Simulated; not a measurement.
A run. Input:

Input:
```yaml
crystal:
  lattice:
    - [5.2571745717, 0.0, 0.0]
    - [-2.6285872859, 4.5528467313, 0.0]
    - [0.0, 0.0, 33.0]
  periodic: [true, true, false]
  atoms:
    - { symbol: Ba, position: [0.3333333333, 0.6666666667, 0.4525990654] }
    - { symbol: S, position: [0.6666666667, 0.3333333333, 0.454291135] }
    - { symbol: S, position: [0.3333333333, 0.6666666667, 0.545708865] }
    - { symbol: Ba, position: [0.6666666667, 0.3333333333, 0.5474009346] }
kpoints:
  mp_grid: { grid: [12, 12, 1] }
hamiltonian:
  xc: r2scan
  dispersion: d4
  pseudopotentials: { kind: paw }
scf:
  occupations: { method: gaussian, width: 0.01 }
relax:
  f_tol: 0.002
  max_steps: 80
  cell: { stress_2d_tol: 0.01 }
output:
  eigenvalues: true
```

Output (shortened):

```
Pseudopotential: Ba, paw, valence charge 10
Pseudopotential: S, paw, valence charge 6
Functional definition: r2SCAN
Crystal: 4 atoms, lattice volume = 789.859 Å³
Basis set: ecut = 500 eV, 20209 PW (Γ), exchange–correlation on 160×160×972 points (64 copies of the dense FFT grid, shifted against one another)
Bands: 20, of which v1, the nominal top of the filled ones, is band 16 counted from 1 (15 counted from 0)
Symmetry: 12 space group operations
Space group: P-3m1 (ITA 164), of the structure as read, at distance tolerance 9.2e-5 Å
k-points: 19 of 144
SCF iter   1: F=—  HF=-13748.832138 eV  |F-HF|=—  |Δ(HF+E_count)|=         —  Δρ=1.87e-3  dr2=5.51e-2  dr2_τ=1.46e-2  ethr=1.77e-3  ⟨swp⟩=18.3  Hψ=4139  notcnv=0
preconditioner: auto → Resta (q_TF=auto, 1.599 Å⁻¹)
SCF iter   2: F=—  HF=-13748.952426 eV  |F-HF|=—  |Δ(HF+E_count)|=   1.20e-1  Δρ=9.33e-4  dr2=6.78e-3  dr2_τ=6.07e-4  ethr=1.72e-4  ⟨swp⟩=4.9  Hψ=1182  notcnv=0
SCF iter   3: F=—  HF=-13748.954016 eV  |F-HF|=—  |Δ(HF+E_count)|=   1.59e-3  Δρ=3.97e-4  dr2=1.22e-3  dr2_τ=8.06e-5  ethr=2.12e-5  ⟨swp⟩=4.2  Hψ=862  notcnv=0
SCF iter   4: F=—  HF=-13748.955085 eV  |F-HF|=—  |Δ(HF+E_count)|=   1.07e-3  Δρ=8.19e-5  dr2=8.48e-5  dr2_τ=3.62e-6  ethr=3.81e-6  ⟨swp⟩=5.0  Hψ=908  notcnv=0
SCF iter   5: F=—  HF=-13748.955261 eV  |F-HF|=—  |Δ(HF+E_count)|=   1.77e-4  Δρ=3.14e-5  dr2=1.43e-5  dr2_τ=1.08e-6  ethr=2.65e-7  ⟨swp⟩=3.6  Hψ=888  notcnv=0
SCF iter   6: F=—  HF=-13748.955262 eV  |F-HF|=—  |Δ(HF+E_count)|=   8.74e-7  Δρ=5.50e-6  dr2=2.13e-7  dr2_τ=1.35e-8  ethr=4.47e-8  ⟨swp⟩=3.3  Hψ=768  notcnv=0
SCF iter   7: F=-13748.955263 eV  HF=-13748.955263 eV  |F-HF|=1.76e-8  |Δ(HF+E_count)|=   9.69e-7  Δρ=1.32e-6  dr2=2.34e-8  dr2_τ=1.33e-9  ethr=3.13e-10  ⟨swp⟩=11.9  Hψ=2605  notcnv=0
SCF 1 converged in 7 iterations: F = -13748.955263 eV  dr2 = 2.34e-8
relax step   1: F+E_penalty+E_count = -13748.95526330 eV  Δ(F+E_penalty+E_count) = +0.000e0 eV  max|allowed force component| = 7.964e-3 eV/Å  Δτ_max = 0.0000 Å  P = -0.024 N/m  Ω = 789.859 Å³  fix = [c, alpha, beta]  reactions: c +0.000 N/m  (7 SCF iters, dr2 …
Crystal: 4 atoms, lattice volume = 789.454 Å³
Basis set: ecut = 500 eV, 20149 PW (Γ), exchange–correlation on 160×160×972 points (64 copies of the dense FFT grid, shifted against one another)
iter 1 solved again at ethr=8.81e-8 eV; its pass at ethr=3.10e-3 eV (dr2=2.82e-5 eV) is discarded
SCF iter   1: F=—  HF=-13748.954883 eV  |F-HF|=—  |Δ(HF+E_count)|=         —  Δρ=4.82e-5  dr2=2.73e-5  dr2_τ=8.79e-5  ethr=8.81e-8  ⟨swp⟩=3.8  Hψ=3131  notcnv=0
preconditioner: auto → Resta (q_TF=auto, 1.599 Å⁻¹)
SCF iter   2: F=—  HF=-13748.955150 eV  |F-HF|=—  |Δ(HF+E_count)|=   2.67e-4  Δρ=2.13e-5  dr2=3.66e-6  dr2_τ=3.02e-7  ethr=8.52e-8  ⟨swp⟩=2.7  Hψ=784  notcnv=0
SCF iter   3: F=—  HF=-13748.955269 eV  |F-HF|=—  |Δ(HF+E_count)|=   1.18e-4  Δρ=9.42e-6  dr2=7.22e-7  dr2_τ=3.10e-8  ethr=1.14e-8  ⟨swp⟩=2.6  Hψ=754  notcnv=0
SCF iter   4: F=—  HF=-13748.955270 eV  |F-HF|=—  |Δ(HF+E_count)|=   1.03e-6  Δρ=1.64e-6  dr2=3.41e-8  dr2_τ=2.92e-9  ethr=2.26e-9  ⟨swp⟩=2.7  Hψ=723  notcnv=0
SCF iter   5: F=-13748.955270 eV  HF=-13748.955270 eV  |F-HF|=2.63e-9  |Δ(HF+E_count)|=   4.84e-8  Δρ=4.08e-7  dr2=1.94e-9  dr2_τ=1.15e-10  ethr=1.24e-11  ⟨swp⟩=10.4  Hψ=2544  notcnv=0
SCF 2 converged in 5 iterations: F = -13748.955270 eV  dr2 = 1.94e-9
relax step   2: F+E_penalty+E_count = -13748.95526992 eV  Δ(F+E_penalty+E_count) = -6.614e-6 eV  max|allowed force component| = 9.452e-3 eV/Å  Δτ_max = 0.0033 Å  P = +0.005 N/m  Ω = 789.454 Å³  energy of the carried Pulay correction = +3.724e-6 eV  fix = [c, …
Crystal: 4 atoms, lattice volume = 789.528 Å³
Basis set: ecut = 500 eV, 20161 PW (Γ), exchange–correlation on 160×160×972 points (64 copies of the dense FFT grid, shifted against one another)
iter 1 solved again at ethr=1.95e-8 eV; its pass at ethr=3.10e-3 eV (dr2=6.23e-6 eV) is discarded
SCF iter   1: F=—  HF=-13748.955089 eV  |F-HF|=—  |Δ(HF+E_count)|=         —  Δρ=2.57e-5  dr2=5.52e-6  dr2_τ=2.86e-5  ethr=1.95e-8  ⟨swp⟩=4.7  Hψ=3064  notcnv=0
preconditioner: auto → Resta (q_TF=auto, 1.599 Å⁻¹)
SCF iter   2: F=—  HF=-13748.955287 eV  |F-HF|=—  |Δ(HF+E_count)|=   1.98e-4  Δρ=1.28e-5  dr2=1.33e-6  dr2_τ=7.06e-8  ethr=1.72e-8  ⟨swp⟩=2.0  Hψ=760  notcnv=0
SCF iter   3: F=—  HF=-13748.955288 eV  |F-HF|=—  |Δ(HF+E_count)|=   1.47e-6  Δρ=3.76e-6  dr2=2.13e-7  dr2_τ=1.33e-8  ethr=4.15e-9  ⟨swp⟩=2.9  Hψ=766  notcnv=0
SCF iter   4: F=—  HF=-13748.955289 eV  |F-HF|=—  |Δ(HF+E_count)|=   7.62e-8  Δρ=1.05e-6  dr2=1.01e-8  dr2_τ=1.13e-9  ethr=6.65e-10  ⟨swp⟩=2.6  Hψ=612  notcnv=0
SCF iter   5: F=-13748.955289 eV  HF=-13748.955289 eV  |F-HF|=2.40e-9  |Δ(HF+E_count)|=   3.58e-8  Δρ=3.87e-7  dr2=1.58e-9  dr2_τ=6.21e-11  ethr=1.74e-11  ⟨swp⟩=9.3  Hψ=2350  notcnv=0
SCF 3 converged in 5 iterations: F = -13748.955289 eV  dr2 = 1.58e-9
relax step   3: F+E_penalty+E_count = -13748.95528861 eV  Δ(F+E_penalty+E_count) = -1.870e-5 eV  max|allowed force component| = 8.592e-4 eV/Å  Δτ_max = 0.0019 Å  P = -0.004 N/m  Ω = 789.528 Å³  energy of the carried Pulay correction = +3.043e-6 eV  fix = [c, …
Crystal: 4 atoms, lattice volume = 789.528 Å³
iter 1 solved again at ethr=5.10e-7 eV; its pass at ethr=3.10e-3 eV (dr2=1.63e-4 eV) is discarded
SCF iter   1: F=—  HF=-13748.955168 eV  |F-HF|=—  |Δ(HF+E_count)|=         —  Δρ=5.81e-7  dr2=2.70e-9  dr2_τ=1.82e-10  ethr=5.10e-7  ⟨swp⟩=5.2  Hψ=5454  notcnv=0
preconditioner: auto → Resta (q_TF=auto, 1.599 Å⁻¹)
SCF iter   2: F=—  HF=-13748.955285 eV  |F-HF|=—  |Δ(HF+E_count)|=   1.16e-4  Δρ=3.80e-7  dr2=1.55e-9  dr2_τ=7.97e-11  ethr=8.45e-12  ⟨swp⟩=5.5  Hψ=1571  notcnv=0
SCF iter   3: F=—  HF=-13748.955285 eV  |F-HF|=—  |Δ(HF+E_count)|=  4.17e-10  Δρ=2.28e-7  dr2=3.88e-10  dr2_τ=1.87e-11  ethr=4.84e-12  ⟨swp⟩=2.9  Hψ=667  notcnv=0
SCF iter   4: F=—  HF=-13748.955285 eV  |F-HF|=—  |Δ(HF+E_count)|=  6.62e-10  Δρ=6.37e-8  dr2=5.79e-11  dr2_τ=3.22e-12  ethr=1.21e-12  ⟨swp⟩=2.2  Hψ=693  notcnv=0
SCF iter   5: F=—  HF=-13748.955285 eV  |F-HF|=—  |Δ(HF+E_count)|=  3.09e-11  Δρ=4.17e-8  dr2=1.85e-11  dr2_τ=4.67e-13  ethr=1.81e-13 (applied; sched 1.00e-12)  ⟨swp⟩=3.1  Hψ=769  notcnv=0
SCF iter   6: F=—  HF=-13748.955285 eV  |F-HF|=—  |Δ(HF+E_count)|=  5.46e-12  Δρ=2.02e-8  dr2=3.55e-12  dr2_τ=1.39e-13  ethr=5.77e-14 (applied; sched 1.00e-12)  ⟨swp⟩=2.4  Hψ=666  notcnv=0
SCF iter   7: F=—  HF=-13748.955285 eV  |F-HF|=—  |Δ(HF+E_count)|=  1.27e-11  Δρ=1.13e-8  dr2=1.07e-12  dr2_τ=2.93e-14  ethr=1.11e-14 (applied; sched 1.00e-12)  ⟨swp⟩=2.8  Hψ=687  notcnv=0  defer=1
SCF iter   8: F=-13748.955285 eV  HF=-13748.955285 eV  |F-HF|=1.27e-11  |Δ(HF+E_count)|=  1.09e-11  Δρ=2.29e-9  dr2=3.68e-14  dr2_τ=1.48e-15  ethr=1.00e-12  ⟨swp⟩=15.8  Hψ=2062  notcnv=0
SCF 4 converged in 8 iterations: F = -13748.955285 eV  dr2 = 3.68e-14
relax step   4: F+E_penalty+E_count = -13748.95528474 eV  Δ(F+E_penalty+E_count) = +3.875e-6 eV  max|allowed force component| = 8.723e-4 eV/Å  Δτ_max = 0.0000 Å  P = -0.004 N/m  Ω = 789.528 Å³  fix = [c, alpha, beta]  reactions: c  0.000 N/m  stress off …
basis re-selected at this cell: Δ(F+E_penalty+E_count) = +3.875e-6 eV, ΔP =  0.000 N/m vs the last step
the relaxation is at rest under the 12 symmetry operations that the run kept from its start: a minimum is not shown …
SCF converged after 8 iterations
Free energy (F): -13748.955285 eV
Harris-Foulkes:  -13748.955285 eV  (|F-HF|=1.27e-11)
Internal energy: -13748.955285 eV  (E = F + TS)
E sigma→0 (E₀):  -13748.955285 eV
Fermi energy:    -2.658913 eV
--- Per-component energies (eV) ---
  E_band       = -435.574389
  E_kinetic    = 551.680318
  E_local      = -25731.474774  (includes V_loc(G=0)·N_el)
  E_nonlocal   = 167.778935
  E_hartree    = 12560.105738
  E_xc         = -499.399893
  E_vxc        = -487.289671  (∫ρ·V_xc dr)
  E_paw        = -11722.182816  (= ΣΔE_a)
  E_vpaw       = -80.732483  (= ΣTr[D̂ρ^β])
  E_aug_tail   = 0.000000  (compensation charges beyond the density's cutoff)
  E_vtau       = 24.251817  (kinetic-family band-sum trace: ∫τ·v_τ [+ j·A + Jᵃ·Aᵃ] dr)
  E_ewald      = 10924.795611
  E_disp       = -0.179702  (pairwise vdW)
  E_core_change = -0.078702  (= ΣΔE_core)
  E_smearing   =  0.000000  (= −TS)
  E_closure    = 0.000000  (closes the sum)
  Σ components = -13748.955285   (vs F -13748.955285, Δ=0.00e0)
  [band-id]    e_kinetic+e_local+e_nonlocal+2·e_hartree+e_vxc+e_vpaw+e_augmentation_tail+e_vtau = -435.574381   (vs E_band -435.574389, Δ=8.59e-6)
--- Forces (eV/Å), atoms counted from 1 ---
  atom   1  Ba     0.00000000     0.00000000    -0.00045459
  atom   2  S      0.00000000     0.00000000     0.00087231
  atom   3  S      0.00000000     0.00000000    -0.00087231
  atom   4  Ba     0.00000000     0.00000000     0.00045459
  max |Σ_I F_I| component: 0.0 eV/Å
--- 2D stress c σ (N/m, compression-positive) ---
       -0.004116       0.000000       0.000000
        0.000000      -0.004116       0.000000
        0.000000       0.000000       0.000000
  P = ½ c Tr σ = -0.0041 N/m
--- Band table (eV; the first three rows and the last of 19) ---
  k-point 0: bands = ["-31.2820", "-31.2456", "-16.5184", "-16.2339", "-16.1288", "-16.1288", "-16.0325", "-16.0325", "-14.5622", "-14.5569", "-5.1179", "-5.1179", "-5.0843", "-5.0843", "-4.7709", "-4.7124", "-1.0379 (-1.0379°)", "-0.3765 (-0.3783°)", "-0.0990", "0.4339"]
  k-point 1: bands = ["-31.2810", "-31.2457", "-16.5344", "-16.3111", "-16.1329", "-16.0976", "-16.0591", "-16.0338", "-14.5082", "-14.4992", "-5.1435", "-5.1022", "-5.0822", "-5.0492", "-4.7744", "-4.7097", "-0.9544 (-0.9544°)", "-0.3300 (-0.3318°)", "-0.0054", "0.4831"]
  k-point 2: bands = ["-31.2782", "-31.2460", "-16.5851", "-16.4512", "-16.1439", "-16.1121", "-16.0717", "-16.0375", "-14.3710", "-14.3553", "-5.2005", "-5.1380", "-4.9846", "-4.9476", "-4.7852", "-4.7095", "-0.7440 (-0.7440°)", "-0.1970 (-0.1986°)", "0.2570", "0.5320"]
  k-point 18: bands = ["-31.2562", "-31.2562", "-16.8565", "-16.8565", "-16.2420", "-16.1124", "-16.1124", "-16.0907", "-13.8095", "-13.8095", "-5.2120", "-5.2120", "-4.7907", "-4.7907", "-4.5286", "-4.2800", "-0.8003", "-0.5803", "-0.0106", "0.9823"]
  ° read free of the cell's end (the report's vacuum.weakly_bound_levels)
--- Relaxed structure (3 steps of the walk, 3 accepted, 1 SCFs on fresh bases) ---
  F+E_penalty+E_count = -13748.95528474 eV   max|allowed force component| = 8.723e-4 eV/Å   (the final SCF, on the basis selected at the relaxed cell)
  cell:  # Å, volume = 789.5282 Å³
    - [5.256074721845104, 2.886141374133246e-11, 2.305683738605916e-132]
    - [-2.628037360947547, 4.551894233292656, -1.667580954961683e-132]
    - [1.4473090504362883e-131, -3.7309382083397726e-132, 33.0]
  atoms:
    - { symbol: Ba, position: [0.33333333333333337, 0.6666666666666666, 0.45264161314994217] }
    - { symbol: S, position: [0.6666666666666667, 0.33333333333333337, 0.45430916111202746] }
    - { symbol: S, position: [0.33333333333333337, 0.6666666666666666, 0.5456908388879727] }
    - { symbol: Ba, position: [0.6666666666666667, 0.33333333333333337, 0.547358386850058] }
```

Cost: about 7 core-minutes (a rough figure) on shared cores.

The layer was typed in or built on a layer type; whether it exists free-standing was not checked. The r²SCAN+D4 relaxation kept the symmetry of its start; its stability against distortions is not shown here. Scalar-relativistic: spin–orbit coupling is off unless named, which matters more the heavier the elements.

Potentials: the later of the program's two PAW sets.

The program is a plane-wave DFT code.
